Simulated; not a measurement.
HgTe:
Space group P3₁21 (No. 152); a = b = 4.742 Å, c = 10.401 Å, α = β = 90.00°, γ = 120.00°

```csv
atom,site,symmetry,x,y,z
Hg,3a,.2.,0.3143,0.3143,0.0000
Te,3b,.2.,0.4886,0.4886,0.5000
```

Relaxed at zero pressure with PBE (plane waves, PAW).

Problem. The volume is lowered by 6 % and shape and atoms relax at that volume. What pressure results, and how do the axes share the change?

Solution. 1.0 GPa; a -2.7 %, b -2.7 %, c -0.7 %; the energy rises by 5 meV/atom.

Problem. The gap sampled on the k-mesh is 0.67 eV before. And after?

Solution. 0.48 eV.

Problem. Give the new structure.

Solution. 
Space group P3₁21 (No. 152); a = b = 4.614 Å, c = 10.330 Å, α = β = 90.00°, γ = 120.00°

```
atom  site  symmetry       x       y       z
----  ----  --------  ------  ------  ------
Hg      3a       .2.  0.3389  0.3389  0.0000
Te      3b       .2.  0.4701  0.4701  0.5000
```

The phase is kept; no other phase was compared at this pressure.

Space group P3_121. The workflow started from a Materials Project entry (that database holds measured and hypothetical structures alike); the Crystallography Open Database copy checked does not list it. It is not the phase usual at ambient conditions (space group No. 216). Symmetry was held in the PBE relaxation; its stability against distortions is not shown here. Spin–orbit coupling is left out wherever it is not named.

Potentials: the later of the program's two PAW sets.
